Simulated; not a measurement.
SrTe:
```xyz
2
Lattice="0.0000 3.3035 3.3035 3.3035 0.0000 3.3035 3.3035 3.3035 0.0000" Properties=species:S:1:pos:R:3 pbc="T T T"
Sr     0.0000     0.0000     0.0000
Te     3.3035     3.3035     3.3035
```

Relaxed with PBEsol.

Q: Give the optical modes at the zone centre with their infrared activity from DFPT, plane-wave PAW PBEsol.

A: Transverse frequencies, without the LO–TO term; a row sums one degenerate level.

```tsv
ω (cm⁻¹)	degeneracy	IR ((D/Å)²/amu)	activity	symmetry
119	3	7.64	IR	T1u
```

Space group Fm-3m (rock salt). Symmetry was held in the PBEsol relaxation; of distortions, only those at the zone centre were tested. Spin–orbit coupling is left out wherever it is not named.

Potentials: the later of the program's two PAW sets.
